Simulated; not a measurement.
Relaxed candidate structures of SnO2:

A. Pbcn (No. 60), oP12; a = 4.743 Å, b = 5.750 Å, c = 5.248 Å, α = β = γ = 90.00°; Sn 4c (0.000, 0.666, 0.250); O 8d (0.231, 0.394, 0.422)

B. I4/mcm (No. 140), tI12; a = b = 4.9108 Å, c = 5.5436 Å, α = β = γ = 90.00°; O 8h (0.199, 0.301, 0.000); Sn 4a (0.000, 0.000, 0.250)

C. I4/mmm (No. 139), tI6; a = 3.258 Å, b = 3.258 Å, c = 6.190 Å, α = 90.00°, β = 90.00°, γ = 90.00°; O 4e (0.000, 0.000, 0.171); Sn 2b (0.000, 0.000, 0.500)

D. P4₂/mnm (No. 136), tP6, rutile type; a = 4.769 Å, b = 4.769 Å, c = 3.211 Å, α = 90.00°, β = 90.00°, γ = 90.00°; Sn 2a (0.000, 0.000, 0.000); O 4f (0.306, 0.306, 0.000)

### Question
Put the candidates in order of energy per atom, lowest first, for PBEsol (plane waves to 420 eV, PAW, scalar-relativistic).

### Answer
D (reference, the lowest among the structures calculated here), A (+0.014 eV/atom), B (+0.89 eV/atom), C (+1.11 eV/atom)

### Question
Give each candidate's band gap.

### Answer
No gap: B, C. A: 1.26 eV (no spin-orbit coupling); D: 0.92 eV (no spin-orbit coupling).

 5 generated cells of layers, chains or molecules, poorly bound without dispersion, are left out. Each run could gain symmetry but not lose that of its start, so entries can be saddle points. From databases, or of a type measured for this composition: P4₂/mnm, tP6, rutile type, and Pbcn, oP12, α-PbO₂ type (a high-pressure phase of SnO2); the others are generated cells (placed on structure types, drawn at random, substituted or restacked) that were not matched to a known phase here. Static energies at zero pressure. The runs use different k-meshes, so differences are rounded accordingly. No spin polarisation in the result. Gaps of cells over 8 atoms come from the SCF mesh and high-symmetry points alone.
